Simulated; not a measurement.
A starting guess for PbS:

```
CELL_PARAMETERS angstrom
      0.00000     2.88380     2.88380
      2.88380     0.00000     2.88380
      2.88380     2.88380     0.00000
ATOMIC_POSITIONS crystal
  S  0.00000 0.00000 0.00000
  Pb 0.50000 0.50000 0.50000
```

### Question
What pressure does r²SCAN in a plane-wave PAW code find here?

### Answer
7.6 GPa.

### Question
Cell and atoms are relaxed under the start's symmetry. What changes?

### Answer
The volume grows by 11.0 % and the energy changes by -57 meV/atom; space group Fm-3m. Structure at the end of this first relaxation, on a coarse k-mesh:
```
CELL_PARAMETERS angstrom
      0.00000     2.98630     2.98630
      2.98630     0.00000     2.98630
      2.98630     2.98630     0.00000
ATOMIC_POSITIONS crystal
  S  0.00000 0.00000 0.00000
  Pb 0.50000 0.50000 0.50000
```

The r²SCAN relaxation kept the symmetry of its start. Spin–orbit coupling is left out wherever it is not named.

Potentials: the later of the program's two PAW sets.
